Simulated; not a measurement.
MgF$_{2}$ (rutile, space group No. 136) at seven volumes, plane-wave PAW LDA, shape and atoms relaxed at each. One row is withheld.

| V (Å³/atom) | P (GPa) | gap on the k-mesh (eV) |
|---|---|---|
| 9.481 | 13.00 | 7.78 |
| 9.794 | 7.93 | 7.54 |
| 10.107 | 3.63 | 7.31 |
| 10.419 | -0.02 | 7.09 |
| 10.732 | -3.11 | 6.89 |
| 11.044 | -5.72 | 6.70 |
| 11.357 | ? | ? |

Task: Fit the shown pressures and predict the withheld one.

Result: P = (3/2)B₀(x^(7/2) − x^(5/2))[1 + (3/4)(B′ − 4)(x − 1)] with x = (V₀/V)^(2/3). Least squares on the six rows gives V₀ = 10.418 Å³/atom, B₀ = 112 GPa, B′ = 4.46. At V = 11.357, x = 0.9441 and P = -7.98 GPa. The run itself gave -7.91 GPa.

Task: Do the same for the gap.

Result: A parabola in y = ln(V/V₀) gives E_g = 7.09 + (-7.0)y + (3)y² eV; at y = 0.0863 that is 6.52 eV. The run gave 6.52 eV.

Space group P4_2/mnm (rutile). The LDA relaxation kept the symmetry of its start.

Potentials: the later of the program's two PAW sets.
